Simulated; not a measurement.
Here is an unrelaxed guess for TeBr₂.

```
Te Br
1.0
     6.18785    0.00000    0.00000
     0.00000    6.18785    0.00000
     0.00000    0.00000    6.18785
Te Br
2 4
Direct
  0.00000 0.00000 0.00000
  0.50000 0.50000 0.50000
  0.25000 0.25000 0.75000
  0.75000 0.25000 0.25000
  0.25000 0.75000 0.25000
  0.75000 0.75000 0.75000
```

Theory: DFT PBE, scalar-relativistic, plane waves, PAW. Cutoff 420 eV; k points 4×4×4 on the computed 6-atom cell (Γ-centred); Gaussian smearing, width 0.10 eV; no spin polarisation.

Formation energies are uncorrected and refer to the elements' standard structures at the same level. The references include crystalline Br.

Task: How far from equilibrium is it?

Result: The pressure is 4.2 GPa (it wants to expand), the largest force is 0.00 eV/Å (symmetry fixes the atoms), and the energy is −0.10 eV/atom against the elements. The shortest distance is 2.68 Å.

Task: Is it a good guess?

Result: A fair one: relaxing gains under 0.1 eV/atom (the start's value is from the coarse mesh, so the gain is rough) in 7 ionic steps and ends at −0.16 eV/atom on the finer mesh. The symmetry stays Pn-3m (No. 224). The end has the anti-cuprite type. The volume per atom grows by 13.4 %, from 39.5 to 44.8 Å³. The shortest distance goes from 2.68 Å (Te–Br) to 2.79 Å (Te–Br). Conventional cell: a = 6.453 Å. Te is surrounded by 4 Br at 2.79 Å; Br has 2 Te at 2.79 Å.

The last run used a 6×6×6 mesh for its 6-atom cell and Gaussian smearing of 0.10 eV. These runs have no spin–orbit coupling, which can matter for Te. The reference forms of Br and Te are held partly by dispersion forces, which this level lacks. The relaxation can't lower the symmetry of the start, and the grade says only how near the guess is to its own end. Symmetry constrained the relaxation, so the result can be a saddle point.

Wall-clock times with 6 atoms in the input, where recorded: PBE single point, 4.6 s; PBE cell relaxation (2 runs), 21 to 35 s each. They ran on one thread of Arm Neoverse V2. Launch command: `dft run input.yaml --threads 1 --pin off --max-ram 2048MiB --backend cpu --events-out ev --progress --plain --runs-dir out`. This isn't a like-for-like benchmark. The hosts were shared, so the times are rough. The program was a development build.
